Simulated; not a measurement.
Here is the system:

Si:
```xyz
12
Lattice="1.9119 -5.3480 0.0000 1.9119 5.3480 0.0000 0.0000 0.0000 12.6518" Properties=species:S:1:pos:R:3 pbc="T T T"
Si     1.9119    -2.7491     5.6313
Si     1.9119     2.7491     7.0205
Si     1.9119     2.7491    11.9572
Si     1.9119    -2.7491     0.6946
Si     1.9119     0.7623     8.3148
Si     1.9119    -0.7623     4.3370
Si     1.9119    -0.7623     1.9889
Si     1.9119     0.7623    10.6629
Si     1.9119    -5.0398     5.1792
Si     1.9119     5.0398     7.4726
Si     1.9119     5.0398    11.5051
Si     1.9119    -5.0398     1.1467
```

This is the PBEsol-relaxed structure. x, y and z are the axes in which the lattice vectors are written.

**Question.** All from PBEsol in a plane-wave PAW code, unless another level is named. Predict the hole effective mass.

**Answer.** 0.14, 0.42, 2.0 mₑ (principal values).

**Question.** What about the conduction-band minimum?

**Answer.** on the Γ–Y line, 76 % of the way from Γ (k = 0.380, -0.380, 0.000 in fractions of the reciprocal vectors) (2 equivalent valleys).

**Question.** What about the valence-band maximum?

**Answer.** at Y (k = 0.500, 0.500, 0.000 in fractions of the reciprocal vectors).

Space group Cmcm. The workflow started from a Materials Project entry (that database holds measured and hypothetical structures alike); the Crystallography Open Database copy checked does not list it. It is not the phase usual at ambient conditions (space group No. 227). The cell was relaxed with PBEsol under the symmetry of its start; whether a distortion lowers the energy is not shown.

Potentials: the earlier of the program's two PAW sets. The files were generated under PBE; for other functionals the program regenerates the frozen cores, and for LDA and PBEsol the local potential too.

Edges and masses are those of Kohn–Sham bands, whose gap is no quasiparticle gap.
